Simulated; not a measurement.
EuZn (CsCl type, Pm-3m), r²SCAN in a plane-wave PAW code, all energies at zero smearing, with the estimated change up to a 700 eV cutoff added, with one set of potentials and settings (totals compare only within such a set). Cell of 4 atoms (2 Eu, 2 Zn): -24212.846 eV.

| element | reference phase | E (eV/atom) |
|---|---|---|
| Eu | P6_3/mmc (hcp), 2 atoms in the cell, ferromagnetic | -8780.2119 |
| Zn | P6_3/mmc, 2 atoms in the cell | -3325.6729 |

Formation energy per atom, worked out: (-24212.846 − 2×(-8780.2119) − 2×(-3325.6729))/4 = -0.269 eV/atom (-26 kJ per mol of atoms), at 0 K, without zero-point energy or fitted corrections.

The workflow started from an entry of the Crystallography Open Database (COD). Its standing as an ambient phase is unchecked. Symmetry was held in the r²SCAN relaxation, as lowered by the spin order; whether a distortion lowers the energy is not shown. Magnetic state: antiferromagnetic, chosen from 3 collinear starts compared on coarse meshes (ties went to the first, and starts can fall back to one state), not a proven ground state. Caveat: open 4f shells can settle in a state that is not the lowest. Other orbital occupations within this spin state were not tried. No Hubbard U is applied. The references are the lowest solids computed at this level. For Eu that is a ferromagnetic hcp cell, not the standard phase: real europium is bcc and orders antiferromagnetically in a spiral. Scalar-relativistic: spin–orbit coupling is off unless named, which matters more the heavier the elements.

Potentials: the later of the program's two PAW sets.
